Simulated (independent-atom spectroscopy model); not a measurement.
Simulated: specular X-ray reflectivity by Parratt recursion with Névot-Croce roughness and Henke factors; no beam divergence or background; θ is the grazing angle of incidence, not 2θ. Photon energy 8047.8 eV (λ = 1.5406 Å).

Task: A film of MoSe₂ lies on MgO (density 3.58 g/cm³, roughness 0.58 nm). What thickness, density and surface roughness give this curve?

(θ (°), log₁₀ R): (0.100, -0.01), (0.150, -0.02), (0.200, -0.03), (0.250, -0.04), (0.300, -0.07), (0.350, -0.21), (0.400, -1.18), (0.450, -1.09), (0.500, -1.45), (0.550, -2.14), (0.600, -1.80), (0.650, -1.97), (0.700, -2.60), (0.750, -2.49), (0.800, -2.35), (0.850, -2.66), (0.900, -3.15), (0.950, -2.87), (1.000, -2.81), (1.050, -3.16), (1.100, -3.50), (1.150, -3.22), (1.200, -3.21), (1.250, -3.54), (1.300, -3.80), (1.350, -3.56), (1.400, -3.55), (1.450, -3.85), (1.500, -4.07), (1.550, -3.86), (1.600, -3.86), (1.650, -4.12), (1.700, -4.31), (1.750, -4.15), (1.800, -4.14), (1.850, -4.37), (1.900, -4.54), (1.950, -4.42), (2.000, -4.41), (2.050, -4.60)

Result: The curve was made with thickness 21.4 nm, density 6.88 g/cm³ and roughness 0.3 nm. In a fit the fringe spacing fixes the thickness, the fringe contrast, and the critical angle where the film's is the higher one, the density, and the decay at high angle the roughness. Three successive clear minima on this grid, from 1.5° to 1.9°, give λ/(2Δsin θ) ≈ 22 nm without a refraction correction.
